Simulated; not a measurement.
LuIr2:
```
CELL_PARAMETERS angstrom
      0.00000     3.73167     3.73167
      3.73167     0.00000     3.73167
      3.73167     3.73167     0.00000
ATOMIC_POSITIONS crystal
  Lu 0.25000 0.25000 0.25000
  Lu 0.00000 0.00000 0.00000
  Ir 0.62500 0.12500 0.62500
  Ir 0.62500 0.62500 0.62500
  Ir 0.12500 0.62500 0.62500
  Ir 0.62500 0.62500 0.12500
```

Relaxed with r²SCAN. Special points in fractions of this cell's reciprocal vectors: Γ (0.000, 0.000, 0.000); X (0.500, 0.000, 0.500); U (0.625, 0.250, 0.625); K (0.375, 0.375, 0.750); L (0.500, 0.500, 0.500); W (0.500, 0.250, 0.750).

### Question
List the band energies nearest the Fermi level at these points for r²SCAN (plane waves, PAW).

### Answer
In eV from the Fermi level; about four levels below and three above (degenerate sets whole), none deeper than 8.9 eV; points with the same levels are listed once.

| k | below | above |
|---|---|---|
| Γ | -0.57 -0.57 -0.12 -0.12 -0.12 | 1.15 2.49 2.49 2.49 |
| X | -0.68 -0.68 -0.58 -0.58 | 0.53 0.53 3.04 3.04 |
| U | -2.04 -1.24 -1.16 -0.35 | 0.10 0.83 0.95 |
| L | -0.87 -0.87 -0.85 -0.34 -0.34 | 1.08 1.36 1.36 |
| W | -1.69 -1.69 -1.57 -1.57 | 0.05 0.05 0.94 0.94 |

Space group Fd-3m (cubic Laves (MgCu2 type)). The first step of the workflow began from a Materials Project structure, measured or hypothetical; the Crystallography Open Database files this formula in space group No. 227, but the cells were not matched. Its standing as an ambient phase is unchecked. The cell was relaxed with r²SCAN under the symmetry of its start; whether a distortion lowers the energy is not shown. The run is not spin-polarised. Scalar-relativistic: spin–orbit coupling is off unless named, which matters more the heavier the elements.

Potentials: the later of the program's two PAW sets.
